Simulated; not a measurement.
Here is the system:

CaGaN:
```xyz
6
Lattice="3.5290 0.0000 0.0000 0.0000 3.5290 0.0000 0.0000 0.0000 7.4772" Properties=species:S:1:pos:R:3 pbc="T T T"
Ga     0.0000     1.7645     0.6152
Ga     1.7645     0.0000     6.8620
Ca     0.0000     1.7645     4.8508
Ca     1.7645     0.0000     2.6264
N      0.0000     1.7645     2.4611
N      1.7645     0.0000     5.0161
```

This is the PBEsol-relaxed structure.

Question: All from PBEsol (plane waves, PAW), unless another level is named. Predict the electronic character.

Answer: metallic (no gap).

Question: What about the density of states at the Fermi level?

Answer: 0.15 states/eV per atom (mean over ±0.08 eV).

Question: And the formation energy from the elements (no fitted shifts)?

Answer: -0.80 eV/atom.

Question: What about the gap with spin–orbit coupling?

Answer: none (metallic).

Space group P4/nmm. The workflow started from an entry of the Crystallography Open Database (COD). Whether it is the stable phase at ambient conditions was not checked. Symmetry was held in the PBEsol relaxation; its stability against distortions is not shown here. The references are the lowest solids computed at this level, not always the standard phases (solids in place of the gases). Scalar-relativistic: spin–orbit coupling is off unless named, which matters more the heavier the elements.

Potentials: the later of the program's two PAW sets.
